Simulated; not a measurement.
A starting guess for CaF2:

```
CELL_PARAMETERS angstrom
      3.86292     0.00000     0.00000
     -1.93146     3.34539     0.00000
      0.00000     0.00000     6.30816
ATOMIC_POSITIONS crystal
  Ca 0.33333 0.66667 0.25000
  Ca 0.66667 0.33333 0.75000
  F  0.33333 0.66667 0.62500
  F  0.66667 0.33333 0.12500
  F  0.66667 0.33333 0.37500
  F  0.33333 0.66667 0.87500
```

What pressure and largest force component does PBE (plane waves, PAW) find here?

35.6 GPa and 17.09 eV/Å.

Cell and atoms are relaxed under the start's symmetry. What changes?

The volume grows by 5.8 % and the energy changes by -1338 meV/atom; space group P6_3/mmc. Structure at the end of this first relaxation, on a coarse k-mesh:
```
CELL_PARAMETERS angstrom
      3.66950     0.00000     0.00000
     -1.83475     3.17788     0.00000
      0.00000     0.00000     7.39849
ATOMIC_POSITIONS crystal
  Ca 0.33333 0.66667 0.25000
  Ca 0.66667 0.33333 0.75000
  F  0.33333 0.66667 0.59418
  F  0.66667 0.33333 0.09418
  F  0.66667 0.33333 0.40582
  F  0.33333 0.66667 0.90582
```

The start of the workflow was typed in or built on a structure type; neither database checked (COD, Materials Project) lists it. It is not the phase usual at ambient conditions (space group No. 225). The cell was relaxed with PBE under the symmetry of its start; whether a distortion lowers the energy is not shown.

Potentials: the earlier of the program's two PAW sets.
